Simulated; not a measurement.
**Question.** HfSiO4 in space group I4_1/amd (No. 141; Hf on 4a, Si on 4b, O on 16h) is relaxed with plane-wave PAW PBEsol. What lattice parameters of the conventional cell result?

**Answer.** a = 6.582 Å, c = 5.966 Å.

**Question.** Give the free coordinates with the occupied sites.

**Answer.** In one choice of origin and axes:

| atom | site | symmetry | x | y | z |
|---|---|---|---|---|---|
| Hf | 4a | -4m2 | 0.0000 | 0.0000 | 0.0000 |
| Si | 4b | -4m2 | 0.0000 | 0.0000 | 0.5000 |
| O | 16h | .m. | 0.3152 | 0.0000 | 0.0681 |

**Question.** Is it a metal or does it have a gap at this level?

**Answer.** A gap of 5.37 eV, indirect.

The PBEsol relaxation kept the symmetry of its start. The run is not spin-polarised. Scalar-relativistic: spin–orbit coupling is off unless named, which matters more the heavier the elements.

Potentials: the later of the program's two PAW sets.
